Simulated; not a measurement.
Te2Pd in space group P-3m1 (No. 164; Pd on 1a, Te on 2d) at seven volumes, PBE in a plane-wave PAW code, shape and atoms relaxed at each. One row is withheld.

| V (Å³/atom) | P (GPa) |
|---|---|
| 23.012 | 7.00 |
| 23.771 | ? |
| 24.529 | 1.78 |
| 25.288 | 0.00 |
| 26.046 | -1.30 |
| 26.805 | -2.08 |
| 27.564 | -2.29 |

Fit the shown pressures and predict the withheld one.

P = (3/2)B₀(x^(7/2) − x^(5/2))[1 + (3/4)(B′ − 4)(x − 1)] with x = (V₀/V)^(2/3). Least squares on the six rows gives V₀ = 25.278 Å³/atom, B₀ = 46.7 GPa, B′ = 10.84. At V = 23.771, x = 1.0418 and P = 3.94 GPa. The run itself gave 4.09 GPa.

The workflow started from an entry of the Crystallography Open Database (COD). Whether it is the stable phase at ambient conditions was not checked. The cell was relaxed with PBE under the symmetry of its start; its stability against distortions is not shown here. No spin polarisation was allowed. A crystal of weakly bound layers computed without a dispersion correction: the cell and the soft elastic constants depend strongly on that. Scalar-relativistic: spin–orbit coupling is off unless named, which matters more the heavier the elements.

Potentials: the later of the program's two PAW sets.
